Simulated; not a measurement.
A starting guess for IrW:

```
CELL_PARAMETERS angstrom
      2.73969     0.00000     0.00000
      0.00000     2.73969     0.00000
      0.00000     0.00000     3.79702
ATOMIC_POSITIONS crystal
  Ir 0.00000 0.00000 0.00000
  W  0.50000 0.50000 0.50000
```

### Question
What pressure does PBEsol (plane waves, PAW) find here?

### Answer
12.9 GPa.

### Question
Cell and atoms are relaxed under the start's symmetry. What changes?

### Answer
The volume grows by 3.3 % and the energy changes by -24 meV/atom; space group P4/mmm. Structure at the end of this first relaxation, on a coarse k-mesh:
```
CELL_PARAMETERS angstrom
      2.74980     0.00000     0.00000
      0.00000     2.74980     0.00000
      0.00000     0.00000     3.89322
ATOMIC_POSITIONS crystal
  Ir 0.00000 0.00000 0.00000
  W  0.50000 0.50000 0.50000
```

The start of the workflow was typed in or built on a structure type; neither database checked (COD, Materials Project) lists it. COD files the formula under space group No. 51. Whether it is the stable phase at ambient conditions was not checked. The cell was relaxed with PBEsol under the symmetry of its start; whether a distortion lowers the energy is not shown. The run is not spin-polarised. Scalar-relativistic: spin–orbit coupling is off unless named, which matters more the heavier the elements.

Potentials: the later of the program's two PAW sets.
